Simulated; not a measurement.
N (α-N2), relaxed and computed with several functionals (plane waves, PAW).

```json
[
 {"functional": "r²SCAN+D4", "a (Å)": "5.596", "gap (eV)": "8.13"},
 {"functional": "r²SCAN", "a (Å)": "5.776", "gap (eV)": "8.28"},
 {"functional": "LDA", "a (Å)": "…", "gap (eV)": "…"},
 {"functional": "PBE", "a (Å)": "6.154", "gap (eV)": "7.69"},
 {"functional": "PBE+D3(BJ)", "a (Å)": "5.661", "gap (eV)": "7.41"}
]
```

Task: Complete the blanks.

Result: 
- LDA, a (Å): 5.224
- LDA, gap (eV): 6.87

Relaxed far from the usual cell of the phase: N, α-N2 with LDA; N, α-N2 with PBE. Gas or liquid at ambient conditions: N, α-N2. Weakly bound layers, chains or molecules computed without a dispersion correction, so cells and soft constants are ill determined: N, α-N2 with r²SCAN; N, α-N2 with LDA; N, α-N2 with PBE. All cells were relaxed under the symmetry of their starts (and spin orders); stability against distortions was not tested throughout.

Potentials: the later of the program's two PAW sets.

The program is a plane-wave DFT code.
